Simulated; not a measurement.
With DFT-r²SCAN with PAW potentials, CsGeBr$_{3}$ in the cubic perovskite structure (Pm-3m) relaxes to a = 5.533 Å. Cs has 12 nearest neighbours from 3.91 Å (cuboctahedral); Ge has 6 nearest neighbours from 2.77 Å (octahedral). Against the elements it lies at -1.23 eV/atom, with no fitted shifts.

It is gapped at this level: 0.69 eV (direct). The valence maximum lies at R and the conduction minimum at R. HSE06 on the same cell gives 0.96 eV. Gap from r²SCAN with spin–orbit coupling: 0.52 eV. The hole mass is 0.061 mₑ (isotropic).

An equation-of-state fit gives a bulk modulus of 25.9 GPa. Bader charges are Cs +0.87, Ge +0.99, Br -0.62 e.

The first step of the workflow began from a Materials Project structure, measured or hypothetical; the Crystallography Open Database copy checked does not list it. Whether it is the stable phase at ambient conditions was not checked. The cell was relaxed with r²SCAN under the symmetry of its start; its stability against distortions is not shown here. The references are the lowest solids computed at this level, not always the standard phases. Spin–orbit coupling is left out wherever it is not named.

Potentials: the later of the program's two PAW sets.
